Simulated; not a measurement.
MgInGaO₄ (R3m), relaxed with PBEsol (plane waves, PAW): a = b = 3.344 Å, c = 25.298 Å, α = β = 90.00°, γ = 120.00°.

| Property | Result |
|---|---|
| gap (eV) | 2.07 |
| ΔH_f (eV/atom) | -2.03 |
| electron conductivity mass (mₑ) | 0.24 |

Question: The same phase is relaxed and computed with r²SCAN in the same code. What are the cell and these values now?

Answer: a = 3.3374 Å, b = 3.3374 Å, c = 25.2846 Å, α = 90.00°, β = 90.00°, γ = 120.00°.

gap (eV): 2.76
ΔH_f (eV/atom): -2.22
electron conductivity mass (mₑ): 0.27

Constructed cells (a structure type filled with these elements, in neither database checked): MgInGaO4, R3m (Pearson symbol hR7). All cells were relaxed under the symmetry of their starts (and spin orders); stability against distortions was not tested throughout. Spin–orbit coupling is left out wherever it is not named.

Potentials: the earlier of the program's two PAW sets. The files were generated under PBE; for other functionals the program regenerates the frozen cores, and for LDA and PBEsol the local potential too.

The program is a plane-wave DFT code.

Formation energies count from the lowest solids of the elements computed at the same level, not from gases.
